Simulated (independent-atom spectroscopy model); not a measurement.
**Rb₂NaYF₆: photoelectron survey**

Material: Rb₂NaYF₆, density 3.745 g/cm³ (from a cell in the Crystallography Open Database). Simulated without chemical shifts from Dirac-Slater cross sections, dipole angular factors and TPP-2M paths; analyser transmission is flat. The TPP-2M gap parameter is set to 0, which shortens the paths if the solid is an insulator. At this photon energy non-dipole terms are ignored and TPP-2M is extrapolated. Listed are full shells bound by more than 14 eV, with kinetic energy above 150 eV and area above 1 % of the strongest (a doublet is listed only if both partners pass the cuts on binding and kinetic energy, and then whole if its stronger partner passes 1 %); Auger lines and the 2s levels of N, O and F are left out, and shallow levels are bands in real solids.

Conditions: photon energy 5414.7 eV, 54.7° between source and analyser.

Peaks as binding energy (eV) (assignment, relative intensity): 15.3 (Rb 4p3/2, 1.9), 16.3 (Rb 4p1/2, 1.1), 23.1 (Y 4p3/2, 1.5), 24.4 (Y 4p1/2, 0.83), 30.5 (Rb 4s, 2.3), 43.8 (Y 4s, 1.6), 112.0 (Rb 3d5/2, 2.9), 113.0 (Rb 3d3/2, 2.0), 155.8 (Y 3d5/2, 2.2), 157.7 (Y 3d3/2, 1.5), 239.1 (Rb 3p3/2, 18.1), 248.7 (Rb 3p1/2, 9.9), 298.8 (Y 3p3/2, 11.5), 310.6 (Y 3p1/2, 6.3), 326.7 (Rb 3s, 16.5), 392.0 (Y 3s, 9.6), 685.4 (F 1s, 35.7), 1070.8 (Na 1s, 12.4), 1804.0 (Rb 2p3/2, 100.0), 1864.0 (Rb 2p1/2, 54.1), 2065.0 (Rb 2s, 68.2), 2080.0 (Y 2p3/2, 59.1), 2156.0 (Y 2p1/2, 31.9), 2373.0 (Y 2s, 35.5).
